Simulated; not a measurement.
AlRu (CsCl type) was relaxed and computed twice (plane waves, PAW), once with PBE and once with PBEsol.

|  | run 1 | run 2 |
|---|---|---|
| cell | a = 2.976 Å, b = 2.976 Å, c = 2.976 Å, α = 90.00°, β = 90.00°, γ = 90.00° | a = 3.004 Å, b = 3.004 Å, c = 3.004 Å, α = 90.00°, β = 90.00°, γ = 90.00° |
| ΔH_f (eV/atom) | -0.63 | -0.64 |
| B₀ by P(V) fit (GPa) | 219 | 203 |

**Question.** Which run used which functional?

**Answer.** Run 1 is PBEsol, run 2 is PBE.

All cells were relaxed under the symmetry of their starts (and spin orders); stability against distortions was not tested throughout. Named crystals with no word on spin ran without spin polarisation. Spin–orbit coupling is left out wherever it is not named.

Potentials: the earlier of the program's two PAW sets. The files were generated under PBE; for other functionals the program regenerates the frozen cores, and for LDA and PBEsol the local potential too.

The program is a plane-wave DFT code.

Formation energies count from the lowest solids of the elements computed at the same level, not from gases.
